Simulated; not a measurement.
Crystals of one structure type (L1₀ or tetragonal B2), relaxed and computed with plane-wave PAW PBE.

```csv
crystal,a (Å),V (Å³/atom),B₀ by P(V) fit (GPa),ΔH_f (eV/atom)
MoRu,2.775,14.80,278,0.06
RuW,[?],[?],[?],[?]
ReW,2.829,15.67,321,0.22
IrW,2.776,15.15,335,-0.29
```

What belongs in the gaps?


- RuW, a (Å): 2.800
- RuW, V (Å³/atom): 14.99
- RuW, B₀ by P(V) fit (GPa): 303
- RuW, ΔH_f (eV/atom): 0.05

Constructed cells (a structure type filled with these elements, in neither database checked): RuW, L1₀ or tetragonal B2; ReW, L1₀ or tetragonal B2. Typed or built starts, not in the databases checked: MoRu, L1₀ or tetragonal B2; IrW, L1₀ or tetragonal B2. All cells were relaxed under the symmetry of their starts (and spin orders); stability against distortions was not tested throughout. Named crystals with no word on spin ran without spin polarisation. Spin–orbit coupling is left out wherever it is not named.

Potentials: the earlier of the program's two PAW sets.

Formation energies count from the lowest solids of the elements computed at the same level, not from gases.
